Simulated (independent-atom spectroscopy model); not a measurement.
## KHo₂CuSe₄: ion backscattering

Material: KHo₂CuSe₄, density 6.174 g/cm³ (from a cell in the Crystallography Open Database). Calculated for a thin film: kinematic factor at the mean atomic weight, Rutherford cross section in the laboratory frame with L'Ecuyer screening, area = atoms × cross section. Energy loss, isotope splitting and nuclear resonances are left out, resolution is ideal, and atoms about as light as the ion give no peak.

Conditions: 1 MeV ⁴He ions, scattering angle 150°.

```
energy (keV)  assignment  relative intensity  kinematic factor  cross section (b/sr)
         681           K                 4.0            0.6815                  2.10
         790          Cu                 9.5            0.7903                  4.93
         828          Se                52.2            0.8275                  6.78
         913          Ho               100.0            0.9134                  26.0
```

Q: How do the shares of the listed intensity compare with the atomic fractions?

A: Ho: 60.4 % of the intensity, 25.0 % of the atoms; Se: 31.5 % of the intensity, 50.0 % of the atoms; Cu: 5.7 % of the intensity, 12.5 % of the atoms; K: 2.4 % of the intensity, 12.5 % of the atoms. The Rutherford cross section grows roughly as Z².
